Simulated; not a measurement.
**SrTl: a vibration from a frozen displacement**

Method: DFT PBE, scalar-relativistic, plane waves, PAW. The runs took a 420 eV cutoff, a Γ-centred 14×14×14 mesh and Gaussian smearing (0.15 eV). Spin–orbit coupling is left out, which matters for the heavy elements here. No spin polarisation. Energies are free energies at this smearing, counted from the undisturbed cell; pressure is positive in compression.

Zero of the scan (relaxed at this level; it needn't be the usual structure):

```
Sr Tl
1.0
     4.11189    0.00000    0.00000
     0.00000    4.11189    0.00000
     0.00000    0.00000    4.11189
Sr Tl
1 1
Direct
  0.00000 0.00000 0.00000
  0.50000 0.50000 0.50000
```

Every Tl atom is moved by x along the Cartesian unit vector (0.707, -0.707, 0.000); the cell and all other atoms stay fixed. The cell's volume is 69.52 Å³; the moved atoms weigh 204.380 u together and the others 87.620 u. Some rows repeat others by symmetry and weren't run.

| x (Å) | ΔE (meV/cell) | total force on the moved atoms along the move (eV/Å) | pressure (GPa) |
| --- | --- | --- | --- |
| -0.1000 | 8.30 | 0.1670 | 0.0544 |
| -0.0875 | 6.35 | 0.1457 | 0.0411 |
| -0.0750 | 4.66 | 0.1246 | 0.0296 |
| -0.0625 | 3.23 | 0.1037 | 0.0199 |
| -0.0500 | 2.07 | 0.0827 | 0.0120 |
| -0.0375 | 1.16 | 0.0619 | 0.0058 |
| -0.0250 | 0.52 | 0.0413 | 0.0014 |
| -0.0125 | 0.13 | 0.0206 | -0.0012 |
| 0.0000 | 0.00 | 0.0000 | -0.0021 |
| 0.0125 | 0.13 | -0.0206 | -0.0012 |
| 0.0250 | 0.52 | -0.0413 | 0.0014 |
| 0.0375 | 1.16 | -0.0619 | 0.0058 |
| 0.0500 | 2.07 | -0.0827 | 0.0120 |
| 0.0625 | 3.23 | -0.1037 | 0.0199 |
| 0.0750 | 4.66 | -0.1246 | 0.0296 |
| 0.0875 | 6.35 | -0.1457 | 0.0411 |
| 0.1000 | 8.30 | -0.1670 | 0.0544 |

What frequency belongs to this motion?

The force constant is k = −dF/dx = 1.652 eV/Å², from the parabola through x = -0.0125, 0 and 0.0125. In every cell the moved atoms swing against the rest, so the mass is μ = m₁m₂/(m₁ + m₂) = 61.328 u, and ν̃ = 521.5 cm⁻¹ × √(|k|/μ) = 86 cm⁻¹. To first order in x, and within 1 %, the force on every atom lies along the move and, within each of the two groups, in proportion to the atom's mass, so this is itself a mode at the zone centre of this cell.

How far does the harmonic law reach?

At x = -0.100 Å, kx²/2 = 8.26 meV against the computed 8.30 meV (+0.5 %): the well is still close to harmonic there.

In a metal these slopes depend on the k mesh and the smearing.

Cost: 9 runs of about 5.8 core-minutes in all, on AMD EPYC 7R43 (Zen 3) (shared hosts).